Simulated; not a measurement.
CaTiO3:
```
CaTiO3
1.0
    3.80371     0.00000     0.00000
    0.00000     3.80371     0.00000
    0.00000     0.00000     3.80371
Ca Ti O
1 1 3
Direct
  0.50000   0.50000   0.50000
  0.00000   0.00000   0.00000
  0.00000   0.50000   0.00000
  0.50000   0.00000   0.00000
  0.00000   0.00000   0.50000
```

x, y and z are the axes in which the lattice vectors are written.

Problem. Give the high-frequency dielectric tensor and the Born effective charge tensors of the independent atoms from DFPT, LDA in a plane-wave PAW code.

Solution. 
ε∞:
```
6.28  0.00  0.00
0.00  6.28  0.00
0.00  0.00  6.28
```
Z* of atom 1 (Ca), rows: field, columns: displacement, in e:
```
2.58  0.00  0.00
0.00  2.58  0.00
0.00  0.00  2.58
```
Z* of atom 2 (Ti), rows: field, columns: displacement, in e:
```
7.28  0.00  0.00
0.00  7.28  0.00
0.00  0.00  7.28
```
Z* of atom 3 (O), rows: field, columns: displacement, in e:
```
-2.05   0.00   0.00
 0.00  -5.76   0.00
 0.00   0.00  -2.05
```

Born charges measure polarisation by displacement and can exceed the formal ionic charges by far.

Space group Pm-3m (cubic perovskite). The workflow started from a Materials Project entry (that database holds measured and hypothetical structures alike); the Crystallography Open Database files this formula in space group No. 221, but the cells were not matched. Whether it is the stable phase at ambient conditions was not checked. Symmetry was held in the LDA relaxation. At this level the phase is dynamically unstable (imaginary phonons). The run is not spin-polarised.

Potentials: the later of the program's two PAW sets.
